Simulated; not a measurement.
In DFT-PBEsol with PAW potentials, AlN in the rock salt structure (Fm-3m) relaxes to a = 4.045 Å. Al has 6 nearest neighbours from 2.02 Å (octahedral); N has 6 nearest neighbours from 2.02 Å (octahedral). Against the elements it lies at -1.36 eV/atom, with no fitted shifts.

The Kohn–Sham gap is 4.55 eV (indirect). The valence maximum lies at Γ and the conduction minimum at X (3 equivalent valleys). HSE06 on the same cell gives 6.03 eV. Electrons at the band edge weigh 0.33, 0.33, 0.58 mₑ (principal values).

An equation-of-state fit gives a bulk modulus of 262 GPa. The relaxed-ion elastic constants in GPa are C11 = 453, C12 = 168, C44 = 312. The elastic constants imply a Debye temperature near 1200 K. Perturbation theory gives ε∞ = 5.17. Letting the ions move raises it to ε0 = 18.4. Born charges are Al +2.97, N -2.97 e. The phonon dispersion is stable (no imaginary branch). Without the LO–TO term the highest mode at Γ lies at 463 cm⁻¹.

This is a known high-pressure phase of the composition, computed here at zero pressure and temperature. Symmetry was held in the PBEsol relaxation. The volume moved by -16 % from the start of the relaxation. The references are the lowest solids computed at this level, not always the standard phases (solids in place of the gases).

Potentials: the earlier of the program's two PAW sets. The files were generated under PBE; for other functionals the program regenerates the frozen cores, and for LDA and PBEsol the local potential too.
